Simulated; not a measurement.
Crystals of one structure type (rutile), relaxed and computed with PBEsol (plane waves, PAW).

```
crystal  a (Å)  V (Å³/atom)  ΔH_f (eV/atom)  B₀ by P(V) fit (GPa)  gap (eV)                               spin order and moments (μB)
-------  -----  -----------  --------------  --------------------  --------  --------------------------------------------------------
SiO2       [?]          [?]             [?]                   [?]       [?]                                        not spin-polarised
VO2      4.536         9.61           -2.39                   243      none  ferromagnetic; net 0.33 per atom; largest site about 1.1
CrO2     4.392         9.29           -1.93                   253      none  ferromagnetic; net 0.67 per atom; largest site about 2.1
NbO2     4.926        11.65           -2.55                   250      none                                        not spin-polarised
IrO2     4.471        10.51           -0.84                   290      none                                        not spin-polarised
PbO2     4.998        14.20           -0.83                   123      none                                        not spin-polarised
```

Task: Complete the blanks.

Result: 
- SiO2, a (Å): 4.195
- SiO2, V (Å³/atom): 7.85
- SiO2, ΔH_f (eV/atom): -2.74
- SiO2, B₀ by P(V) fit (GPa): 278
- SiO2, gap (eV): 5.35

Spin orders computed, not proven ground states: VO2, rutile ferromagnetic; CrO2, rutile ferromagnetic. Not the usual ambient phase: SiO2, rutile; VO2, rutile. Relaxed far from the usual cell of the phase: NbO2, rutile. All cells were relaxed under the symmetry of their starts (and spin orders); stability against distortions was not tested throughout. Rows with no word on spin ran without spin polarisation. No Hubbard U is applied. Scalar-relativistic: spin–orbit coupling is off unless named, which matters more the heavier the elements.

Potentials: the later of the program's two PAW sets.

Formation energies count from the lowest solids of the elements computed at the same level, not from gases.
